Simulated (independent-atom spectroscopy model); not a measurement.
# X-ray reflectivity of ZrN / Si

Calculated: specular X-ray reflectivity by Parratt recursion with Névot-Croce roughness and Henke factors; no beam divergence or background; θ is the grazing angle of incidence, not 2θ. Photon energy 10000 eV; layers from the top.

| layer | density (g/cm³) | thickness (nm) | roughness of its top (nm) |
| --- | --- | --- | --- |
| ZrN | 6.82 | 2.52 | 0.54 |
| Si | 2.33 | substrate | 0.49 |

```tsv
θ (°)	log₁₀ R
0.1	-0.01
0.15	-0.03
0.2	-0.51
0.25	-0.90
0.3	-1.15
0.35	-1.35
0.4	-1.53
0.45	-1.69
0.5	-1.84
0.55	-1.99
0.6	-2.14
0.65	-2.28
0.7	-2.43
0.75	-2.58
0.8	-2.73
0.85	-2.89
0.9	-3.05
0.95	-3.23
1	-3.41
1.05	-3.60
1.1	-3.81
1.15	-4.04
1.2	-4.29
1.25	-4.57
1.3	-4.89
1.35	-5.27
1.4	-5.68
1.45	-5.94
1.5	-5.85
1.55	-5.67
1.6	-5.54
1.65	-5.45
1.7	-5.41
1.75	-5.40
1.8	-5.42
1.85	-5.45
1.9	-5.50
1.95	-5.57
2	-5.65
2.05	-5.74
2.1	-5.84
2.15	-5.96
2.2	-6.09
2.25	-6.23
2.3	-6.38
2.35	-6.54
2.4	-6.72
2.45	-6.92
2.5	-7.14
2.55	-7.38
2.6	-7.65
2.65	-7.97
2.7	-8.35
2.75	-8.84
```

The reflectivity stays below one half from 0.2° on. Away from its ends the grid shows 1 minimum deeper than 0.02 in log₁₀ R, and log₁₀ R is -8.8 at 2.75°.
